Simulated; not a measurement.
A starting guess for Cl:

```yaml
crystal:
  lattice:
    - [-2.73664, 2.73664, 1.49315]
    - [2.73664, -2.73664, 1.49315]
    - [2.73664, 2.73664, -1.49315]
  atoms:
    - { symbol: Cl, position: [0.75000, 0.25000, 0.50000] }
    - { symbol: Cl, position: [0.00000, 0.00000, 0.00000] }
```

Q: What pressure does DFT-PBE with PAW potentials find here?

A: 1.7 GPa.

Q: Cell and atoms are relaxed under the start's symmetry. What changes?

A: The volume grows by 11.1 % and the energy changes by -106 meV/atom; space group I4_1/amd. Structure at the end of this first relaxation, on a coarse k-mesh:
```yaml
crystal:
  lattice:
    - [-2.62312, 2.62312, 1.80556]
    - [2.62312, -2.62312, 1.80556]
    - [2.62312, 2.62312, -1.80556]
  atoms:
    - { symbol: Cl, position: [0.75000, 0.25000, 0.50000] }
    - { symbol: Cl, position: [0.00000, 0.00000, 0.00000] }
```

The cell is a constructed one: a structure type filled with these elements; neither database checked (COD, Materials Project) lists it. It is not the usual solid phase (space group No. 64). The PBE relaxation kept the symmetry of its start; whether a distortion lowers the energy is not shown. The substance is a gas or liquid at ambient conditions.

Potentials: the later of the program's two PAW sets.
